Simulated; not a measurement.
InHO₂:
Space group Pnnm (No. 58); a = 4.5207 Å, b = 5.2823 Å, c = 3.2879 Å, α = β = γ = 90.00°

| atom | site | symmetry | x | y | z |
|---|---|---|---|---|---|
| In | 2a | ..2/m | 0.0000 | 0.0000 | 0.0000 |
| H | 2c | ..2/m | 0.0000 | 0.5000 | 0.0000 |
| O | 4g | ..m | 0.2210 | 0.3690 | 0.0000 |

Relaxed at zero pressure with DFT-PBEsol with PAW potentials.

**Question.** The volume is lowered by 9 % and shape and atoms relax at that volume. What pressure results, and how do the axes share the change?

**Answer.** 19.5 GPa; a -3.0 %, b -2.9 %, c -3.4 %; the energy rises by 49 meV/atom.

**Question.** The gap sampled on the k-mesh is 1.98 eV before. And after?

**Answer.** 2.63 eV.

**Question.** Give the new structure.

**Answer.** 
Space group Pnnm (No. 58); a = 4.384 Å, b = 5.130 Å, c = 3.177 Å, α = 90.00°, β = 90.00°, γ = 90.00°

```json
[
 {"atom": "In", "site": "2a", "symmetry": "..2/m", "x": "0.0000", "y": "0.0000", "z": "0.0000"},
 {"atom": "H", "site": "2c", "symmetry": "..2/m", "x": "0.0000", "y": "0.5000", "z": "0.0000"},
 {"atom": "O", "site": "4g", "symmetry": "..m", "x": "0.2211", "y": "0.3652", "z": "0.0000"}
]
```

The phase is kept; no other phase was compared at this pressure.

The first step of the workflow began from a Materials Project structure, measured or hypothetical; the Crystallography Open Database copy checked does not list it. COD files the formula under space group No. 31, so this cell is another polymorph or a model. Whether it is the stable phase at ambient conditions was not checked. Symmetry was held in the PBEsol relaxation; its stability against distortions is not shown here. Spin–orbit coupling is left out wherever it is not named.

Potentials: the later of the program's two PAW sets.
